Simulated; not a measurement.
An unnamed-code run. Input:

Unnamed-code input:
```yaml
crystal:
  lattice:
    - [4.0531863369, 0.0, 0.0]
    - [0.0, 4.0531863369, 0.0]
    - [0.0, 0.0, 4.0531863369]
  atoms:
    - { symbol: Tl, position: [0.0, 0.0, 0.0] }
    - { symbol: Br, position: [0.5, 0.5, 0.5] }
kpoints:
  mp_grid: { grid: [7, 7, 7] }
basis: { xc_grid: 2 }
hamiltonian:
  xc: pbe
  pseudopotentials: { kind: paw }
scf:
  occupations: { method: gaussian, width: 0.01 }
relax:
  f_tol: 0.01
  max_steps: 60
  cell: { stress_tol: 0.008 }
output: { eigenvalues: true }
```

Output (shortened):

```
Relaxation: its limit of steps is 60 (relax.max_steps)
Pseudopotentials: kind: paw
Pseudopotential: Tl, paw, valence charge 13
Pseudopotential: Br, paw, valence charge 7
Functional definition: PBE
Crystal: 2 atoms, lattice volume = 66.587 Å³
Basis set: ecut = 420 eV, 1309 PW (Γ), exchange–correlation on 60×60×60 points (8 copies of the dense FFT grid, shifted against one another)
Bands: 14, of which v1, the nominal top of the filled ones, is band 10 counted from 1 (9 counted from 0)
Symmetry: 48 space group operations
Space group: Pm-3m (ITA 221), of the structure as read, at distance tolerance 4.1e-5 Å
k-points: 20 of 343
Initial wavefunctions: pseudopotential atomic-orbital guess
Eigensolver: davidson
Functional: x = pbe(κ = 0.804, μ = 0.2195149727645171), c = pbe(β = 0.06672455060314922)
SCF iter   1: F=—  HF=-14229.007459 eV  |F-HF|=—  |Δ(HF+E_count)|=         —  Δρ=7.50e-4  dr2=7.67e-4  ethr=1.77e-3  ⟨swp⟩=6.7  Hψ=1622  notcnv=0
all-band conjugate gradients solve this SCF's bands
preconditioner: auto → Resta (q_TF=auto, 2.233 Å⁻¹)
SCF iter   2: F=—  HF=-14229.006963 eV  |F-HF|=—  |Δ(HF+E_count)|=   4.97e-4  Δρ=7.53e-4  dr2=8.01e-4  ethr=3.84e-6  ⟨swp⟩=3.3  Hψ=872  notcnv=0
SCF iter   3: F=—  HF=-14229.006826 eV  |F-HF|=—  |Δ(HF+E_count)|=   1.36e-4  Δρ=4.90e-4  dr2=3.52e-4  ethr=3.84e-6  ⟨swp⟩=1.0  Hψ=280  notcnv=0
SCF iter   4: F=—  HF=-14229.006757 eV  |F-HF|=—  |Δ(HF+E_count)|=   6.92e-5  Δρ=2.61e-4  dr2=9.87e-5  ethr=1.76e-6  ⟨swp⟩=1.1  Hψ=282  notcnv=0
SCF iter   5: F=—  HF=-14229.006741 eV  |F-HF|=—  |Δ(HF+E_count)|=   1.57e-5  Δρ=8.77e-5  dr2=7.00e-6  ethr=4.94e-7  ⟨swp⟩=2.0  Hψ=480  notcnv=0
SCF iter   6: F=—  HF=-14229.006758 eV  |F-HF|=—  |Δ(HF+E_count)|=   1.65e-5  Δρ=1.65e-4  dr2=4.13e-5  ethr=3.50e-8  ⟨swp⟩=2.0  Hψ=480  notcnv=0
SCF iter   7: F=—  HF=-14229.006753 eV  |F-HF|=—  |Δ(HF+E_count)|=   4.92e-6  Δρ=1.30e-4  dr2=2.56e-5  ethr=3.50e-8  ⟨swp⟩=1.0  Hψ=280  notcnv=0
SCF iter   8: F=—  HF=-14229.006747 eV  |F-HF|=—  |Δ(HF+E_count)|=   5.65e-6  Δρ=6.79e-5  dr2=7.09e-6  ethr=3.50e-8  ⟨swp⟩=2.0  Hψ=337  notcnv=0
SCF iter  10: F=-14229.006745 eV  HF=-14229.006745 eV  |F-HF|=2.28e-9  |Δ(HF+E_count)|=   2.90e-7  Δρ=1.21e-6  dr2=6.89e-10  ethr=5.00e-10  ⟨swp⟩=3.6  Hψ=1242  notcnv=0
SCF 1 converged in 10 iterations: F = -14229.006745 eV  dr2 = 6.89e-10
relax step   1: F+E_penalty+E_count = -14229.00674512 eV  Δ(F+E_penalty+E_count) = +0.000e0 eV  max|allowed force component| = 0.0 eV/Å  Δτ_max = 0.0000 Å  P = -0.008 GPa  Ω = 66.587 Å³  (10 SCF iters, dr2 threshold 1.00e-7 eV, accepted)
density extrapolation: transplant  |δρ|_rms = 1.426e-2 e/Å³  SAD shift = 9.568e-5 e/Å³
Crystal: 2 atoms, lattice volume = 66.573 Å³
Initial density: handed on by an earlier stage of this run
Initial wavefunctions: those handed on with the density
iter 1 solved again at ethr=4.56e-10 eV; its pass at ethr=3.10e-3 eV (dr2=9.12e-8 eV) is discarded
SCF iter   1: F=—  HF=-14229.006751 eV  |F-HF|=—  |Δ(HF+E_count)|=         —  Δρ=6.48e-6  dr2=8.10e-8  ethr=4.56e-10  ⟨swp⟩=2.0  Hψ=1905  notcnv=0
preconditioner: auto → Resta (q_TF=auto, 2.233 Å⁻¹)
SCF iter   2: F=—  HF=-14229.006748 eV  |F-HF|=—  |Δ(HF+E_count)|=   3.19e-6  Δρ=2.89e-6  dr2=1.24e-8  ethr=4.05e-10  ⟨swp⟩=2.6  Hψ=434  notcnv=0
SCF iter   3: F=—  HF=-14229.006748 eV  |F-HF|=—  |Δ(HF+E_count)|=   3.33e-9  Δρ=1.04e-6  dr2=1.09e-9  ethr=6.20e-11  ⟨swp⟩=2.1  Hψ=348  notcnv=0
SCF iter   4: F=-14229.006748 eV  HF=-14229.006748 eV  |F-HF|=2.18e-11  |Δ(HF+E_count)|=  8.00e-11  Δρ=1.95e-7  dr2=2.58e-11  ethr=1.00e-12  ⟨swp⟩=5.0  Hψ=1077  notcnv=0
SCF 2 converged in 4 iterations: F = -14229.006748 eV  dr2 = 2.58e-11
relax step   2: F+E_penalty+E_count = -14229.00674762 eV  Δ(F+E_penalty+E_count) = -2.505e-6 eV  max|allowed force component| = 0.0 eV/Å  Δτ_max = 0.0000 Å  P = -0.004 GPa  Ω = 66.573 Å³  energy of the carried Pulay correction = +1.977e-6 eV  (4 SCF iters, dr2 threshold 1.68e-10 eV, accepted)
Crystal: 2 atoms, lattice volume = 66.573 Å³
Initial wavefunctions: pseudopotential atomic-orbital guess (no wavefunctions were taken with the density)
iter 1 solved again at ethr=6.72e-6 eV; its pass at ethr=3.10e-3 eV (dr2=1.34e-3 eV) is discarded
SCF iter   1: F=—  HF=-14229.006752 eV  |F-HF|=—  |Δ(HF+E_count)|=         —  Δρ=7.94e-6  dr2=1.78e-8  ethr=6.72e-6  ⟨swp⟩=2.6  Hψ=2339  notcnv=0
preconditioner: auto → Resta (q_TF=auto, 2.233 Å⁻¹)
SCF iter   2: F=—  HF=-14229.006748 eV  |F-HF|=—  |Δ(HF+E_count)|=   4.35e-6  Δρ=4.74e-6  dr2=7.99e-9  ethr=8.90e-11  ⟨swp⟩=4.0  Hψ=844  notcnv=0
SCF iter   3: F=—  HF=-14229.006748 eV  |F-HF|=—  |Δ(HF+E_count)|=   1.51e-9  Δρ=2.95e-6  dr2=2.83e-9  ethr=3.99e-11  ⟨swp⟩=2.0  Hψ=395  notcnv=0
SCF iter   4: F=—  HF=-14229.006748 eV  |F-HF|=—  |Δ(HF+E_count)|=  4.84e-10  Δρ=1.54e-6  dr2=6.96e-10  ethr=1.42e-11  ⟨swp⟩=2.0  Hψ=409  notcnv=0
SCF iter   5: F=—  HF=-14229.006748 eV  |F-HF|=—  |Δ(HF+E_count)|=  2.73e-11  Δρ=1.20e-6  dr2=4.21e-10  ethr=3.48e-12  ⟨swp⟩=1.0  Hψ=280  notcnv=0
SCF iter   6: F=—  HF=-14229.006748 eV  |F-HF|=—  |Δ(HF+E_count)|=  2.91e-11  Δρ=5.50e-7  dr2=8.61e-11  ethr=2.10e-12  ⟨swp⟩=2.0  Hψ=400  notcnv=0
SCF iter   7: F=—  HF=-14229.006748 eV  |F-HF|=—  |Δ(HF+E_count)|=  1.27e-11  Δρ=3.48e-7  dr2=3.49e-11  ethr=4.31e-13 (applied; sched 1.00e-12)  ⟨swp⟩=1.0  Hψ=280  notcnv=0
SCF iter   8: F=—  HF=-14229.006748 eV  |F-HF|=—  |Δ(HF+E_count)|=  1.09e-11  Δρ=2.27e-7  dr2=1.48e-11  ethr=1.75e-13 (applied; sched 1.00e-12)  ⟨swp⟩=1.0  Hψ=280  notcnv=0
SCF iter  10: F=-14229.006748 eV  HF=-14229.006748 eV  |F-HF|=0.00e0  |Δ(HF+E_count)|=    0.00e0  Δρ=4.41e-10  dr2=1.09e-16  ethr=1.00e-12  ⟨swp⟩=3.9  Hψ=1224  notcnv=0
SCF 3 converged in 10 iterations: F = -14229.006748 eV  dr2 = 1.09e-16
relax step   3: F+E_penalty+E_count = -14229.00674762 eV  Δ(F+E_penalty+E_count) = -5.821e-11 eV  max|allowed force component| = 0.0 eV/Å  Δτ_max = 0.0000 Å  P = -0.004 GPa  Ω = 66.573 Å³  stress off target by 4.15e-3 GPa  SCF on the basis re-selected at this cell (its energy is not comparable with the rows above)  (10 SCF iters)
basis re-selected at this cell: Δ(F+E_penalty+E_count) = -5.821e-11 eV, ΔP = +0.000 GPa vs the last step
the relaxation is at rest under the 48 symmetry operations that the run kept from its start: a minimum is not shown …
SCF converged after 10 iterations
Free energy (F): -14229.006748 eV
Harris-Foulkes:  -14229.006748 eV  (|F-HF|=0.00e0)
Internal energy: -14229.006748 eV  (E = F + TS)
E sigma→0 (E₀):  -14229.006748 eV
Fermi energy:    5.491492 eV
--- Per-component energies (eV) ---
  E_band       = -52.785081
  E_kinetic    = 463.995030
  E_local      = -1259.548520  (includes V_loc(G=0)·N_el)
  E_nonlocal   = 388.035539
  E_hartree    = 440.342662
  E_xc         = -495.220831
  E_vxc        = -245.238246  (∫ρ·V_xc dr)
  E_paw        = -12408.538326  (= ΣΔE_a)
  E_vpaw       = -280.714239  (= ΣTr[D̂ρ^β])
  E_aug_tail   = 0.000032  (compensation charges beyond the density's cutoff)
  E_ewald      = -1358.072333
  E_smearing   =  0.000000  (= −TS)
  E_closure    =  0.000000  (closes the sum)
  Σ components = -14229.006748   (vs F -14229.006748, Δ=0.00e0)
  [band-id]    e_kinetic+e_local+e_nonlocal+2·e_hartree+e_vxc+e_vpaw+e_augmentation_tail = -52.785081   (vs E_band -52.785081, Δ=-1.40e-7)
--- Forces (eV/Å), atoms counted from 1 ---
  atom   1  Tl     0.00000000     0.00000000     0.00000000
  atom   2  Br     0.00000000     0.00000000     0.00000000
  max |Σ_I F_I| component: 0.0 eV/Å
--- Stress (GPa, compression-positive) ---
       -0.004146       0.000000       0.000000
        0.000000      -0.004146       0.000000
        0.000000       0.000000      -0.004146
  P = ⅓ Tr σ = -0.0041 GPa (-0.041 kbar)
  The stress holds the Pulay correction. Without it, at fixed plane waves, as pw.x and ABINIT print it: P = -0.0273 GPa
  The stress includes an estimate of the error left by incomplete SCF convergence (largest component 0.0000 GPa).
--- Band table (eV; the first three rows and the last of 20) ---
  k-point 0: bands = ["-8.9882", "-5.5737", "-5.5737", "-5.4235", "-5.4235", "-5.4235", "-0.0771", "3.3639", "3.3639", "3.3639", "11.4823", "11.4823", "11.4823", "11.5933"]
  k-point 1: bands = ["-8.9528", "-5.5722", "-5.5524", "-5.4328", "-5.4328", "-5.4227", "-0.2089", "3.4406", "3.4406", "3.4474", "9.9010", "11.2424", "11.2424", "11.7224"]
  k-point 2: bands = ["-8.8705", "-5.5687", "-5.5055", "-5.4535", "-5.4535", "-5.4208", "-0.5071", "3.6236", "3.6236", "3.7740", "8.0600", "10.7041", "10.7041", "12.0877"]
  k-point 19: bands = ["-8.5612", "-5.5250", "-5.5250", "-5.5091", "-5.3895", "-5.3895", "1.4431", "2.7117", "2.7626", "2.7626", "7.0149", "7.0149", "7.4748", "16.0475"]
  band table: 14 of 14 bands, residual norms ≤ 1.0e-3 eV
--- Relaxed structure (2 steps of the walk, 2 accepted, 1 SCFs on fresh bases) ---
  F+E_penalty+E_count = -14229.00674762 eV   max|allowed force component| = 0.0 eV/Å   (the final SCF, on the basis selected at the relaxed cell)
to start a new deck from the relaxed geometry:
  cell:  # Å, volume = 66.5734 Å³
    - [4.052908945691409, 0.0, 0.0]
    - [0.0, 4.052908945691409, 0.0]
    - [0.0, 0.0, 4.052908945691409]
  atoms:
    - { symbol: Tl, position: [0.0, 9.6672449205427e-40, 2.4545467326488633e-91] }
    - { symbol: Br, position: [0.49999999999999994, 0.49999999999999994, 0.49999999999999994] }
```

Cost: about 3 core-seconds (a rough figure) on shared cores.

Symmetry was held in the PBE relaxation. Scalar-relativistic: spin–orbit coupling is off unless named, which matters more the heavier the elements.

Potentials: the later of the program's two PAW sets.

The unnamed code is a plane-wave DFT program.
